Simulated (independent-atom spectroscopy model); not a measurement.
Ion backscattering of GdNi₄B

Material: GdNi₄B, density 8.846 g/cm³ (from a DFT-relaxed cell). Simulated ion backscattering from a thin film (Rutherford cross sections with L'Ecuyer screening, mean atomic weights, no energy loss or resonances); ideal resolution, and atoms about as light as the ion give no peak.

Conditions: 2 MeV ⁴He ions, scattering angle 150°.

| energy (keV) | assignment | relative intensity | kinematic factor | cross section (b/sr) |
| --- | --- | --- | --- | --- |
| 467 | B | 0.48 | 0.2334 | 0.0287 |
| 1550 | Ni | 76.7 | 0.7750 | 1.15 |
| 1819 | Gd | 100.0 | 0.9094 | 6.01 |
